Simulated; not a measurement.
Lu:
```yaml
crystal:
  lattice:
    - [3.44307, 0.00000, 0.00000]
    - [-1.72154, 2.98179, 0.00000]
    - [0.00000, 0.00000, 5.34811]
  atoms:
    - { symbol: Lu, position: [0.33333, 0.66667, 0.75000] }
    - { symbol: Lu, position: [0.66667, 0.33333, 0.25000] }
```

Relaxed with PBEsol. Special points in fractions of this cell's reciprocal vectors: Γ (0.000, 0.000, 0.000); M (0.500, 0.000, 0.000); K (0.333, 0.333, 0.000); A (0.000, 0.000, 0.500); L (0.500, 0.000, 0.500); H (0.333, 0.333, 0.500).

**Question.** List the band energies nearest the Fermi level at these points for plane-wave PAW PBEsol.

**Answer.** In eV from the Fermi level; about four levels below and three above (degenerate sets whole), none deeper than 8.9 eV; points with the same levels are listed once.

```json
[
 {"k": "Γ", "below": "-4.73 -4.73 -4.70 -4.70 -2.49", "above": "0.92 2.21 2.21"},
 {"k": "M", "below": "-2.40 -1.49 -0.92 -0.30", "above": "1.73 1.84 2.54"},
 {"k": "K", "below": "-1.00 -1.00 -0.79 -0.63", "above": "1.36 1.36 2.86"},
 {"k": "A", "below": "-4.70 -4.70 -4.41 -4.41", "above": "1.27 1.27 2.10 2.10 2.10 2.10"},
 {"k": "L", "below": "-4.73 -4.73 -4.73 -4.73 -2.21 -2.21", "above": "0.13 0.13 1.51 1.51"},
 {"k": "H", "below": "-0.64 -0.64 -0.49 -0.49", "above": "0.45 0.45 3.52 3.52"}
]
```

Space group P6_3/mmc (hcp (Mg type)). The PBEsol relaxation kept the symmetry of its start. Scalar-relativistic: spin–orbit coupling is off unless named, which matters more the heavier the elements.

Potentials: the earlier of the program's two PAW sets. The files were generated under PBE; for other functionals the program regenerates the frozen cores, and for LDA and PBEsol the local potential too.
